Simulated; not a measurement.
# In3Cu and its competing phases

Theory: DFT PBE, scalar-relativistic, plane waves, PAW. Settings: cutoff 420 eV, Γ-centred meshes spaced at most about 0.3 Å⁻¹, and about 0.25 Å⁻¹ or finer for metals (2π included), Gaussian smearing. No spin polarisation.

Energies over the elements count from the elements' standard structures at the same level, with no fitted energy shifts.

These are static total energies at zero pressure.

The competitors are the elements and 7 reference phases of this chemical system (from databases or known types: In2Cu, In3Cu, In3Cu7, In7Cu10, InCu, InCu2, InCu3), relaxed at the same level; some compounds that the Crystallography Open Database lists (In4Cu9) aren't among them, so the margin is a lower bound.

The candidate was reached from: random cell.

```
In Cu
1.0
     5.10357    0.00000    0.00000
     0.00000    5.10357    0.00000
     0.00000    0.00000    5.10357
In Cu
3 1
Direct
  0.50000 0.00000 0.00000
  0.00000 0.50000 0.00000
  0.00000 0.00000 0.50000
  0.00000 0.00000 0.00000
```

The lowest competing mixture at this composition:

| phase | space group | source | share of atoms | ΔE_f (eV/atom) |
| --- | --- | --- | --- | --- |
| In | - | element | 0.5750 | -0.0017 |
| In7Cu10 | C2/m (No. 12) | Materials Project | 0.4250 | -0.012 |

The lowest database cell of In (-0.0017) lies slightly below the reference, hence the non-zero entry.

Question: What are the hull's energy here, the candidate's formation energy and its margin?

Answer: The hull lies at -0.006 eV/atom, the weighted sum of the last column. The candidate has 0.263 eV/atom, which is at least 0.27 eV/atom above it. The candidate matches no cell in the subsets of the Crystallography Open Database and the Materials Project at hand. A phase this far over the hull is unlikely to be made. It has the ReO3 type.
